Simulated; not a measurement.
K2O (anti-fluorite), relaxed with PBEsol (plane waves, PAW): a = 6.335 Å, b = 6.335 Å, c = 6.335 Å, α = 90.00°, β = 90.00°, γ = 90.00°.

| Quantity | Result |
|---|---|
| gap (eV) | 1.87 |
| B₀ by P(V) fit (GPa) | 30.9 |

Task: The same phase is relaxed and computed with HSE06 in the same code. What are the cell and these values now?

Result: a = 6.396 Å, b = 6.396 Å, c = 6.396 Å, α = 90.00°, β = 90.00°, γ = 90.00°.

- gap (eV) = 3.09
- B₀ by P(V) fit (GPa) = 31.1

All cells were relaxed under the symmetry of their starts (and spin orders); stability against distortions was not tested throughout.

Potentials: the later of the program's two PAW sets.

The program is a plane-wave DFT code.
